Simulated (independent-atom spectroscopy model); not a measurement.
## NiI₂: electron backscattering and penetration

Material: NiI₂, density 6.036 g/cm³ (from a cell in the Crystallography Open Database). Monte Carlo simulation with 6000 electron tracks, free-atom Dirac elastic cross sections and the Joy-Luo stopping power; no straggling, secondaries or channelling.

Input settings:

```yaml
task: "sem"
elements: ["Ni", "I"]
counts: [1, 2]
density: 6.036   # g/cm^3
beam_energy: [3, 30, 50]   # keV
tilt: 0   # deg
```

Beam tilt 0° from the normal.

```tsv
beam (keV)	backscatter coefficient	mean exit energy / beam energy	depth holding 99 % of tracks (nm)	median deposition depth (nm)	radius holding 90 % of exits (nm)
3	0.38	0.73	88	26	42
30	0.40	0.74	3000	900	1600
50	0.42	0.74	7100	2100	3800
```

Run: 3.1 s of CPU time on 1 thread of Intel(R) Xeon(R) Processor @ 2.60GHz (shared host), peak memory 0.87 GiB.
